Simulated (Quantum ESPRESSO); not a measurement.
Field gradients of Cs2LiYCl6 from PBE PAW (JTH datasets; density from pw.x of a modified build of Quantum ESPRESSO, gradients reconstructed from it by a script), 25 Ha, k-mesh 4×4×4 through Γ:

```yaml
crystal:
  lattice:
    - [0.00000, 5.26069, 5.42011]
    - [5.26069, 0.00000, 5.42011]
    - [5.26069, 5.26069, 0.00000]
  atoms:
    - { symbol: Cs, position: [0.75000, 0.75000, 0.75000] }
    - { symbol: Cs, position: [0.25000, 0.25000, 0.25000] }
    - { symbol: Li, position: [0.50000, 0.50000, 0.50000] }
    - { symbol: Y, position: [0.00000, 0.00000, 0.00000] }
    - { symbol: Cl, position: [0.74869, 0.25131, 0.25131] }
    - { symbol: Cl, position: [0.25131, 0.74869, 0.74869] }
    - { symbol: Cl, position: [0.25131, 0.74869, 0.25131] }
    - { symbol: Cl, position: [0.74869, 0.25131, 0.74869] }
    - { symbol: Cl, position: [0.24448, 0.24448, 0.75552] }
    - { symbol: Cl, position: [0.75552, 0.75552, 0.24448] }
```
The cell was made here from a computed Materials Project entry: strained by +2 % along the cube axis and by -1 % across it, atoms relaxed (PBE without dispersion, pw.x of Quantum ESPRESSO, symmetry kept). The parent is Cs2LiYCl6 in Fm-3m; whether this form has been observed was not checked. Stability against distortions was not tested. The run has no spin polarisation.

Vzz is the sum of three terms, each taken along its main axis: the smooth valence density, the ions (nucleus and frozen core) with the augmentation charges of all other spheres, and the all-electron minus smooth density in the atom's own sphere. The split hangs on the datasets.  Cores are frozen. Against all-electron runs on small test molecules, this scheme's |Vzz| missed by −3 to −9 % on Cl.

| site | smooth valence density | ions and other spheres | own sphere | Vzz (a.u.) |
|---|---|---|---|---|
| Cl1 (atoms 5, 6, 7, 8) | -0.160 | 0.190 | [?] | [?] |
| Cl2 (atoms 9, 10) | -0.153 | 0.182 | [?] | [?] |

Question: Complete the blanks.

Answer: 
- Cl1 (atoms 5, 6, 7, 8), own sphere: 0.489
- Cl1 (atoms 5, 6, 7, 8), Vzz (a.u.): 0.519
- Cl2 (atoms 9, 10), own sphere: 0.456
- Cl2 (atoms 9, 10), Vzz (a.u.): 0.485
